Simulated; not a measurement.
The relaxed structure here is a generated cell of TiFe: the first start was made by placing the elements on the sites of a structure type, and the end was not matched to a known phase here, so it may be hypothetical. Known forms of TiFe include space group No. 221.

A relaxed structure of TiFe. Calculation: PBE (plane waves to 420 eV, PAW, scalar-relativistic).

```cif
data_Fe4Ti4
_chemical_formula_sum 'Fe4 Ti4'
_space_group_name_H-M_alt 'P 1'
_space_group_IT_number 1
_cell_length_a 4.87637
_cell_length_b 4.87637
_cell_length_c 4.89747
_cell_angle_alpha 90.000
_cell_angle_beta 90.000
_cell_angle_gamma 90.000
loop_
_space_group_symop_operation_xyz
  'x, y, z'
loop_
_atom_site_label
_atom_site_type_symbol
_atom_site_fract_x
_atom_site_fract_y
_atom_site_fract_z
_atom_site_occupancy
Fe1 Fe 0.30562 0.69438 0.00000 1
Fe2 Fe 0.80562 0.80562 0.50000 1
Fe3 Fe 0.19438 0.19438 0.50000 1
Fe4 Fe 0.69438 0.30562 0.00000 1
Ti1 Ti 0.20784 0.20784 0.00000 1
Ti2 Ti 0.70784 0.29216 0.50000 1
Ti3 Ti 0.29216 0.70784 0.50000 1
Ti4 Ti 0.79216 0.79216 0.00000 1
```

### Question
Find the space group and the Wyckoff positions (tolerance 0.01 Å).

### Answer
Space group P4₂/mnm (No. 136); a = b = 4.876 Å, c = 4.897 Å, α = β = γ = 90.00°

```tsv
atom	site	symmetry	x	y	z
Fe	4g	m.2m	0.1944	0.1944	0.5000
Ti	4f	m.2m	0.2078	0.2078	0.0000
```

### Question
Give the shortest distances between elements (the closest pairs, up to four, under 3.6 Å).

### Answer
Fe–Ti 2.42 Å; Fe–Fe 2.68 Å; Ti–Ti 2.87 Å.

```json
{
  "volume_per_atom": "14.56 Å³",
  "band_gap": "no gap (metallic)",
  "Density of states at the Fermi level": "about 1.1 states/eV/atom (0.05 eV Fermi–Dirac broadening, 10×10×10 k-mesh)",
  "magnetic_moment": "net 0.46 μB/atom, ferrimagnetic"
}
```

Spin state reached: ferrimagnetic (net 0.46 μB/atom), from parallel starting moments; other spin orders were not run from this start.

The run could not lower the symmetry of its start; a shaken copy of this end point relaxes with PBE to P1 (No. 1), 0.42 eV/atom lower.
